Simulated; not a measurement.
Here is the system:

WN (space group P-6m2)

```
CELL_PARAMETERS angstrom
      5.65805     0.00000     0.00000
     -1.41451     2.45001     0.00000
      2.82902     0.00000     2.85511
ATOMIC_POSITIONS crystal
  N  0.00000 0.00000 0.00000
  N  0.50000 0.00000 0.00000
  W  0.91667 0.66667 0.50000
  W  0.41667 0.66667 0.50000
```

A phonon eigenvector at L = (0.5, 0.0, 0.5) is frozen into this cell: atom i moves by Q times the vector below, so Q is the largest atomic displacement, in Å. The cell is held. (q is in reciprocal vectors of the primitive cell; the cell shown is doubled to hold the pattern.)

```
atom       x       y      z
----  ------  ------  -----
W3     0.500  -0.866  0.000
W4    -0.500   0.866  0.000
```

Atoms not listed stay in place.

Computed with LDA (plane waves to 420 eV, PAW, scalar-relativistic). k mesh 19×19×19 (Γ-centred), Fermi-Dirac smearing 0.05 eV. Energies are smeared free energies. With partly filled bands, energies and forces of such displacements shift with the k mesh and the smearing. Spin-orbit coupling is left out, though W is heavy. The PAW data are the program's earlier set. WN is run without spin polarisation. WN was relaxed with its symmetry unable to fall. The zero of ΔE is the undisplaced structure.

The scan covers Q from -0.100 to 0.100 Å in 13 points.

Q: Which space group does the distorted structure have?

A: Ima2 (No. 46), lowered from P-6m2.

Q: What is the energy change at Q = 0.100 Å?

A: 82 meV/cell.

Q: What harmonic wavenumber does the curvature at Q = 0 give?

A: 78 cm⁻¹.

(A displaced cell: forces are minus the slopes of the energy, force constants its curvatures, and phonons follow from these.)
